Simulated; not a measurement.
Si2Mo:
```cif
data_MoSi2
_chemical_formula_sum 'Si2 Mo1'
_space_group_name_H-M_alt 'P 1'
_space_group_IT_number 1
_cell_length_a 4.49026
_cell_length_b 4.49026
_cell_length_c 4.49026
_cell_angle_alpha 138.600
_cell_angle_beta 138.600
_cell_angle_gamma 59.985
loop_
_space_group_symop_operation_xyz
  'x, y, z'
loop_
_atom_site_label
_atom_site_type_symbol
_atom_site_fract_x
_atom_site_fract_y
_atom_site_fract_z
_atom_site_occupancy
Si1 Si 0.66478 0.66478 0.00000 1
Si2 Si 0.33522 0.33522 0.00000 1
Mo1 Mo 0.00000 0.00000 0.00000 1
```

Relaxed with LDA.

Task: Decompose the optical modes at the zone centre into irreducible representations, and say which are infrared and Raman allowed.

Result: Point group 4/mmm: Γ_opt = A1g + A2u + Eg + Eu. Infrared: A2u, Eu. Raman: A1g, Eg.

Task: Assign frequencies (DFPT, the unnamed program at the LDA level (PAW)).

Result: Eu 280, A2u 321, Eg 333, A1g 439 cm⁻¹.

Space group I4/mmm (MoSi2 or CaC2 type). The LDA relaxation kept the symmetry of its start. The run is not spin-polarised. As this level gives no gap, phonon frequencies hold no LO–TO term and depend on the k-mesh and smearing (Fermi–Dirac, 0.1 eV here).

Potentials: the earlier of the program's two PAW sets. The files were generated under PBE; for other functionals the program regenerates the frozen cores, and for LDA and PBEsol the local potential too.
